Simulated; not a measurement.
AlAs (zinc blende, F-43m) at seven volumes, the unnamed program at the PBEsol level (PAW), scaled uniformly. One row is withheld.

```csv
V (Å³/atom),P (GPa),gap on the k-mesh (eV)
20.785,8.32,1.17
21.470,5.10,1.23
22.155,2.35,1.29
22.840,0.01,1.34
23.525,?,?
24.211,-3.71,1.44
24.896,-5.17,1.26
```

Task: Fit the shown pressures and predict the withheld one.

Result: P = (3/2)B₀(x^(7/2) − x^(5/2))[1 + (3/4)(B′ − 4)(x − 1)] with x = (V₀/V)^(2/3). Least squares on the six rows gives V₀ = 22.843 Å³/atom, B₀ = 72.1 GPa, B′ = 4.25. At V = 23.525, x = 0.9806 and P = -1.99 GPa. The run itself gave -2.00 GPa.

Task: Do the same for the gap.

Result: A parabola in y = ln(V/V₀) gives E_g = 1.35 + (0.8)y + (-15)y² eV; at y = 0.0294 that is 1.36 eV. The run gave 1.39 eV. The parabola is the wrong form here: the gap rises steadily up to 24.211 Å³/atom and then drops, because the lowest conduction state changes from the X region to Γ on expansion. The last row belongs to another branch and should be left out of a smooth fit.

The PBEsol relaxation kept the symmetry of its start. Scalar-relativistic: spin–orbit coupling is off unless named, which matters more the heavier the elements.

Potentials: the later of the program's two PAW sets.
